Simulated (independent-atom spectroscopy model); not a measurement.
LiTcH₆O₇: X-ray fluorescence

Material: LiTcH₆O₇, density 2.36 g/cm³ (from a DFT-relaxed cell). Calculated with the Sherman equation for a thick sample under monochromatic light: primary fluorescence only, ideal detector. Only a fixed set of main lines is modelled (Kα, Kβ; from Sc Lℓ, Lη, Lα, Lβ1-4,6,15, Lγ1-3; from Gd Mα and Mβ, which are rough), and Siegbahn partners within 80 eV are merged at their weighted mean. Lines under 1 keV or 0.3 % are left out.

Input settings:

```yaml
task: "xrf"
elements: ["Li", "Tc", "H", "O"]
counts: [1, 1, 6, 7]
density: 2.36   # g/cm^3
photon_energy: 17.479   # keV
incidence_angle: 30   # deg
take_off_angle: 60   # deg
```

Conditions: 17.479 keV photons, incidence 30°, take-off 60° from the surface.

| energy (keV) | assignment | relative intensity | depth (μm) |
| --- | --- | --- | --- |
| 2.133 | Tc Lℓ | 2.7 | 5.2 |
| 2.249 | Tc Lη | 0.87 | 6.0 |
| 2.424 | Tc Lα1,2 | 100.0 | 7.3 |
| 2.537 | Tc Lβ1 | 37.9 | 8.2 |
| 2.609 | Tc Lβ6 | 0.80 | 8.8 |
| 2.610 | Tc Lβ3,4 | 23.8 | 8.8 |
| 2.675 | Tc Lβ2,15 | 5.7 | 9.3 |
| 2.791 | Tc Lγ1 | 0.89 | 4.3 |
| 3.004 | Tc Lγ2,3 | 1.7 | 3.9 |

The depth is the 1/e sampling depth of each line in this geometry.

No peak is listed for Li, H, O: its lines are not excited, lie outside the range or fall under the cut.
